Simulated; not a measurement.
K2Sn2O3:
```
K2Sn2O3
1.0
   -4.18026     4.18026     4.18026
    4.18026    -4.18026     4.18026
    4.18026     4.18026    -4.18026
K Sn O
4 4 6
Cartesian
  2.01328  -2.01328   2.16697
  2.16697   2.01328  -2.01328
  2.01328   2.01328   2.01328
 -2.01328   2.16697   2.01328
  0.04204   0.04204   0.04204
 -0.04204   4.13821   0.04204
  0.04204  -0.04204   4.13821
  4.13821   0.04204  -0.04204
 -2.09013   4.03844   4.18026
  2.09013   0.14181   4.18026
  4.18026  -2.09013   4.03844
  4.18026   2.09013   0.14181
  4.03844   4.18026  -2.09013
  0.14181   4.18026   2.09013
```

Relaxed with r²SCAN.

Problem. Give charges and volumes of the independent atoms from Bader basins, with the unnamed program at the r²SCAN level (PAW).

Solution. 

```
atom  Bader charge (e)  Bader volume (Å³)
----  ----------------  -----------------
K1               +0.82               19.8
Sn5              +1.25               28.1
O9               -1.38               16.8
```

Space group I2_13. The workflow started from a Materials Project entry (that database holds measured and hypothetical structures alike); the Crystallography Open Database copy checked does not list it. COD files the formula under space group No. 166, so this cell is another polymorph or a model. Its standing as an ambient phase is unchecked. The r²SCAN relaxation kept the symmetry of its start; whether a distortion lowers the energy is not shown. Spin–orbit coupling is left out wherever it is not named.

Potentials: the later of the program's two PAW sets.
